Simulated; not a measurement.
**Question.** ZrIr3 (Cu3Au type, Pm-3m) is relaxed with LDA in a plane-wave PAW code. What lattice parameters of the conventional cell result?

**Answer.** a = 3.911 Å.

The workflow started from a Materials Project entry (that database holds measured and hypothetical structures alike); the Crystallography Open Database files this formula in space group No. 221, but the cells were not matched. Whether it is the stable phase at ambient conditions was not checked. Symmetry was held in the LDA relaxation; of distortions, only those at the zone centre were tested. The run is not spin-polarised. Spin–orbit coupling is left out wherever it is not named.

Potentials: the later of the program's two PAW sets.
